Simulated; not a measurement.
MoSe$_{2}$:
```yaml
crystal:
  lattice:
    - [5.89173, 0.00000, 0.00000]
    - [-2.94587, 5.10239, 0.00000]
    - [0.00000, 0.00000, 33.00000]
  atoms:
    - { symbol: Se, position: [0.00000, 0.65628, 0.44703] }
    - { symbol: Se, position: [0.34372, 0.34372, 0.44703] }
    - { symbol: Se, position: [0.65628, 0.00000, 0.44703] }
    - { symbol: Mo, position: [0.71550, 0.71550, 0.49700] }
    - { symbol: Mo, position: [0.00000, 0.28450, 0.49700] }
    - { symbol: Mo, position: [0.28450, 0.00000, 0.49700] }
    - { symbol: Se, position: [0.00000, 0.00000, 0.55297] }
    - { symbol: Se, position: [0.33333, 0.66667, 0.54345] }
    - { symbol: Se, position: [0.66667, 0.33333, 0.54345] }
```
The layer is periodic in x and y and isolated along z.

Relaxed with PBE.

Problem. All from the unnamed program at the PBE level (PAW), unless another level is named. Give the electronic character.

Solution. no gap, with almost no states at the Fermi level.

Problem. And the work function?

Solution. 5.03 from the upper, 4.74 eV from the lower vacuum level.

Problem. What about the gap with spin–orbit coupling?

Solution. about 0.08 eV on the mesh and path.

Space group P31m (trimerised 1T (√3×√3)-type). The layer was typed in or built on a layer type; whether it exists free-standing was not checked. The cell was relaxed with PBE under the symmetry of its start; its stability against distortions is not shown here. The run is not spin-polarised. A small band overlap can be real or an error of a semilocal functional. Scalar-relativistic: spin–orbit coupling is off unless named, which matters more the heavier the elements.

Potentials: the later of the program's two PAW sets.
